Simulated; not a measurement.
**Order or clustering in the alloy of Li2S and Na2S, share of Na2S 0.250**

Calculated with an electronic-structure code (density functional theory, PAW, plane waves); no spin–orbit coupling unless a column names it. Antifluorite supercells of 96 atoms, Li48Na16S32, each with another arrangement on the 64 mixed sites. Volume and atoms (shape held) were relaxed with PBEsol at the single k point (¼, ¼, ¼) without its symmetry partners; r²SCAN is a single point at the single k point (¼, ¼, ¼) without its symmetry partners. A random alloy has 0.375 of its neighbour pairs on the mixed sites unlike.

| cell | made as | unlike share, first neighbours | second neighbours |
| --- | --- | --- | --- |
| A | random | 0.406 | 0.375 |
| B | random | 0.385 | 0.406 |
| C | unlike neighbours preferred | 0.500 | 0.302 |
| D | clustered | 0.240 | 0.339 |
| E | quasirandom | 0.375 | 0.375 |

Task: Which arrangement is likely lowest, and does the alloy prefer like or unlike neighbours?

Result: PBEsol: D; r²SCAN: D.

| cell | PBEsol (meV per atom above the lowest) | r²SCAN (meV per atom above the lowest) | volume per atom (Å³) |
| --- | --- | --- | --- |
| A | 7.4 | 6.9 | 17.20 |
| B | 8.2 | 7.6 | 17.20 |
| C | 12.7 | 12.0 | 17.27 |
| D | 0.0 | 0.0 | 17.04 |
| E | 4.9 | 4.5 | 17.18 |

By PBEsol the spread is 1.22 eV for the cell, 76 meV per atom of the rarer kind; kT is 26 meV at 300 K and 86 meV at 1000 K. The PBEsol energy rises as the share of unlike first neighbours grows (correlation 0.98), so within this cell like neighbours are preferred.

One sample of each arrangement in one small cell. Such cells bear on short-range order within one coherent crystal, not on whether the alloy separates into two; ordered cells could also gain by a change of shape or angles that was held.

Run times: 10 timed runs behind this (inputs of 96 atoms) needed 12 to 34 s of wall time each (median 19 s), on one NVIDIA H100 GPU, with 4 threads of AMD EPYC 7R13. Launch command: `dft run in.yaml --threads 4 --pin off --max-ram 61750MiB --runs-dir r --events-out ev --progress --plain --backend cuda --devices 0, --max-vram 37GiB`. The hosts were shared, and the program was a development build.
